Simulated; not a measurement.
Question: Ga3Ni2 (La2O3 or Ni2Al3 type, space group No. 164) is relaxed with DFT-PBE with PAW potentials. What lattice parameters of the conventional cell result?

Answer: a = 4.077 Å, c = 4.917 Å.

Question: Give the free coordinates with the occupied sites.

Answer: In one choice of origin and axes:

```
atom  site  symmetry       x       y       z
----  ----  --------  ------  ------  ------
Ga      2d       3m.  0.6667  0.3333  0.3602
Ga      1a      -3m.  0.0000  0.0000  0.0000
Ni      2d       3m.  0.3333  0.6667  0.1413
```

Space group P-3m1 (La2O3 or Ni2Al3 type). The first step of the workflow began from a Materials Project structure, measured or hypothetical; the Crystallography Open Database files this formula in space group No. 164, but the cells were not matched. Its standing as an ambient phase is unchecked. The cell was relaxed with PBE under the symmetry of its start; its stability against distortions is not shown here. The run is not spin-polarised. Axis ratios of metals converge slowly with the k-mesh, so a and c are less sure than the volume.

Potentials: the earlier of the program's two PAW sets.
